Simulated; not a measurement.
Data:

AlBW:
```xyz
6
Lattice="1.5958 -6.9582 0.0000 1.5958 6.9582 0.0000 0.0000 0.0000 3.1021" Properties=species:S:1:pos:R:3 pbc="T T T"
W      1.5958     5.7058     2.3266
W      1.5958    -5.7058     0.7755
Al     1.5958    -2.7794     0.7755
Al     1.5958     2.7794     2.3266
B      1.5958    -0.4775     0.7755
B      1.5958     0.4775     2.3266
```

This is the PBEsol-relaxed structure.

Question: All from plane-wave PAW PBEsol, unless another level is named. Estimate the electronic character.

Answer: metallic (no gap).

Question: Next, the density of states at the Fermi level?

Answer: 0.19 states/eV per atom (mean over ±0.08 eV).

Question: And the formation energy from the elements (no fitted shifts)?

Answer: -32 kJ/mol of atoms.

Question: What about the gap with spin–orbit coupling?

Answer: none (metallic).

Space group Cmcm. The workflow started from an entry of the Crystallography Open Database (COD, 293 K). Its standing as an ambient phase is unchecked. The cell was relaxed with PBEsol under the symmetry of its start; whether a distortion lowers the energy is not shown. No spin polarisation was allowed. The references are the lowest solids computed at this level, not always the standard phases. Scalar-relativistic: spin–orbit coupling is off unless named, which matters more the heavier the elements.

Potentials: the later of the program's two PAW sets.
